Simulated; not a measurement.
YH₂Si₂:
```xyz
5
Lattice="3.2053 0.0000 0.0000 -1.6026 2.7758 0.0000 0.0000 0.0000 41.0000" Properties=species:S:1:pos:R:3 pbc="T T F"
H      0.0000     1.8506    16.7286
Si     0.0000     1.8506    18.2191
Y      0.0000     0.0000    20.5000
Si     1.6026     0.9253    22.7809
H      1.6026     0.9253    24.2714
```
The layer is periodic in x and y and isolated along z.

In-plane strain on the r²SCAN+D4-relaxed layer, atoms relaxed; the unnamed program at the r²SCAN+D4 level (PAW). Strained cells keep their symmetry and size, so buckling under compression is not allowed; words on stability below refer to the unstrained layer. Changes in work function of a few hundredths of an eV are not resolved: the unstrained layer's Fermi level lies at -4.76 eV on the 24 × 24 k-mesh used here and at -4.78 eV on the 36 × 36 mesh of its density of states.

| strain x / y (%) | ΔE (meV/atom) | tension xx (N/m) | tension yy (N/m) | thickness (Å) | work function (eV) |
|---|---|---|---|---|---|
| -4 / -4 | 16.1 | -4.05 | -4.05 | 7.63 | 4.69 |
| -2 / -2 | [?] | [?] | [?] | [?] | [?] |
| -1 / 0 | [?] | [?] | [?] | [?] | [?] |
| 0 / 0 | 0.0 | 0.00 | 0.00 | 7.54 | 4.76 |
| 1 / 0 | 0.3 | 0.58 | 0.21 | 7.53 | 4.76 |
| 2 / 2 | 3.3 | 1.39 | 1.39 | 7.50 | 4.77 |
| 4 / 4 | 12.4 | 2.54 | 2.54 | 7.45 | 4.79 |

Problem. Fill in the missing entries.

Solution. 
- -2 / -2, ΔE (meV/atom): 3.9
- -2 / -2, tension xx (N/m): -1.78
- -2 / -2, tension yy (N/m): -1.78
- -2 / -2, thickness (Å): 7.59
- -2 / -2, work function (eV): 4.76
- -1 / 0, ΔE (meV/atom): 0.3
- -1 / 0, tension xx (N/m): -0.63
- -1 / 0, tension yy (N/m): -0.23
- -1 / 0, thickness (Å): 7.55
- -1 / 0, work function (eV): 4.76

Space group P-3m1 (H-capped MSi2 (111) trilayer-type). The layer was typed in or built on a layer type; whether it exists free-standing was not checked. The r²SCAN+D4 relaxation kept the symmetry of its start; whether a distortion lowers the energy is not shown. No spin polarisation was allowed.

Potentials: the later of the program's two PAW sets.
